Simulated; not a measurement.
PbF2 (fluorite, Fm-3m), a = b = c = 5.8114 Å, α = β = γ = 90.00°; the cell used has 3 atoms.

Relaxed with LDA.

Task: Decompose the optical modes at the zone centre into irreducible representations, and say which are infrared and Raman allowed.

Result: Point group m-3m: Γ_opt = T1u + T2g. Infrared: T1u. Raman: T2g.

Task: Assign frequencies (DFPT, plane-wave PAW LDA; without the LO–TO term).

Result: T1u 126, T2g 260 cm⁻¹.

The LDA relaxation kept the symmetry of its start; phonons on a q-mesh show no instability. Scalar-relativistic: spin–orbit coupling is off unless named, which matters more the heavier the elements.

Potentials: the later of the program's two PAW sets.
